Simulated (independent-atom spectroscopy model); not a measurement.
# X-ray reflectivity of CaF₂ / Cr / GaN

Simulated: specular X-ray reflectivity by Parratt recursion with Névot-Croce roughness and Henke factors; no beam divergence or background; θ is the grazing angle of incidence, not 2θ. Photon energy 6930.3 eV; layers from the top.

```
layer  density (g/cm³)  thickness (nm)  roughness of its top (nm)
 CaF₂             2.84            20.2                        0.5
   Cr             6.84            5.95                       0.36
  GaN             6.15       substrate                       0.94
```

| θ (°) | log₁₀ R |
| --- | --- |
| 0.09 | -0.01 |
| 0.13 | -0.02 |
| 0.17 | -0.03 |
| 0.21 | -0.05 |
| 0.25 | -0.07 |
| 0.29 | -0.15 |
| 0.33 | -0.63 |
| 0.37 | -0.39 |
| 0.41 | -0.69 |
| 0.45 | -1.26 |
| 0.49 | -2.14 |
| 0.53 | -1.69 |
| 0.57 | -1.49 |
| 0.61 | -1.62 |
| 0.65 | -2.06 |
| 0.69 | -2.92 |
| 0.73 | -2.65 |
| 0.77 | -2.30 |
| 0.81 | -2.30 |
| 0.85 | -2.54 |
| 0.89 | -3.11 |
| 0.93 | -4.62 |
| 0.97 | -3.48 |
| 1.01 | -3.06 |
| 1.05 | -2.97 |
| 1.09 | -3.08 |
| 1.13 | -3.44 |
| 1.17 | -4.32 |
| 1.21 | -4.18 |
| 1.25 | -3.52 |
| 1.29 | -3.33 |
| 1.33 | -3.39 |
| 1.37 | -3.70 |
| 1.41 | -4.42 |
| 1.45 | -4.50 |
| 1.49 | -3.90 |
| 1.53 | -3.72 |
| 1.57 | -3.77 |
| 1.61 | -4.06 |
| 1.65 | -4.71 |
| 1.69 | -5.14 |
| 1.73 | -4.42 |
| 1.77 | -4.16 |
| 1.81 | -4.14 |
| 1.85 | -4.33 |
| 1.89 | -4.80 |
| 1.93 | -5.55 |
| 1.97 | -4.93 |
| 2.01 | -4.54 |
| 2.05 | -4.45 |

The reflectivity stays below one half from 0.33° on. Away from its ends the grid shows 8 minima deeper than 0.02 in log₁₀ R, and log₁₀ R is -4.4 at 2.05°.
